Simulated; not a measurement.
An input:

Input:
```yaml
crystal:
  lattice:
    - [0.0, 3.2104463468, 3.2104463468]
    - [3.2104463468, 0.0, 3.2104463468]
    - [3.2104463468, 3.2104463468, 0.0]
  atoms:
    - { symbol: Tl, position: [0.0, 0.0, 0.0] }
    - { symbol: Br, position: [0.5, 0.5, 0.5] }
kpoints:
  mp_grid: { grid: [8, 8, 8] }
  band_path:
    path:
      - [[0.0, 0.0, 0.0], [0.5, 0.0, 0.5], [0.625, 0.25, 0.625]]  # Γ-X-U
      - [[0.375, 0.375, 0.75], [0.0, 0.0, 0.0], [0.5, 0.5, 0.5], [0.5, 0.25, 0.75], [0.5, 0.0, 0.5]]  # K-Γ-L-W-X
      - [VBM, CBM]
    npoints: 18
basis: { xc_grid: 2 }
hamiltonian:
  xc: lda
  pseudopotentials: { kind: paw }
scf:
  n_extra_bands: 8
  convergence: { dr2_threshold: 0.0000000001 }
  occupations: { method: fixed }
checkpoint: { write: static.run }
output:
  forces: true
  stress: true
  eigenvalues: true
  cutoff_correction: 700 eV
  dos:
    e_range: [-15.0, 12.0]
    de: 0.05
    nscf_kmesh: { grid: [11, 11, 11] }
    projected: { site_lists: { cell: [Br, Tl] } }
```

**Question.** How many symmetry operations and irreducible k-points will the run report?

**Answer.** 48 operations, 29 of 512 k-points.

**Question.** With a cutoff of 420 eV, how many plane waves at Γ?

**Answer.** 1291.

It took around 12 core-seconds (rough) on shared server cores.

Space group Fm-3m (rock salt). The workflow started from a Materials Project entry (that database holds measured and hypothetical structures alike); the Crystallography Open Database copy checked does not list it. COD files the formula under space group No. 221, so this cell is another polymorph or a model. Whether it is the stable phase at ambient conditions was not checked. The cell was relaxed with LDA under the symmetry of its start; whether a distortion lowers the energy is not shown. Spin–orbit coupling is left out wherever it is not named.

Potentials: the later of the program's two PAW sets.

The program is a plane-wave DFT code.
